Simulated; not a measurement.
Mg2BeN2:
```xyz
5
Lattice="-1.5694 1.5694 5.5157 1.5694 -1.5694 5.5157 1.5694 1.5694 -5.5157" Properties=species:S:1:pos:R:3 pbc="T T T"
Mg     0.0000     0.0000     7.3263
Mg     0.0000     0.0000     3.7050
Be     0.0000     0.0000     0.0000
N      0.0000     0.0000     9.4970
N      0.0000     0.0000     1.5343
```

This is the PBE-relaxed structure.

Q: All from PBE in a plane-wave PAW code, unless another level is named. Estimate the formation energy from the elements (no fitted shifts).

A: -0.74 eV/atom.

Q: Next, the smallest direct gap on the standard path?

A: 1.53 eV.

Q: Give the electron effective mass.

A: 0.17, 0.17, 0.28 mₑ (principal values).

Q: Next, the band gap?

A: 0.92 eV (indirect).

Space group I4/mmm. The start of the workflow was typed in or built on a structure type; neither database checked (COD, Materials Project) lists it. Whether it is the stable phase at ambient conditions was not checked. The cell was relaxed with PBE under the symmetry of its start; whether a distortion lowers the energy is not shown. The references are the lowest solids computed at this level, not always the standard phases (solids in place of the gases).

Potentials: the earlier of the program's two PAW sets.
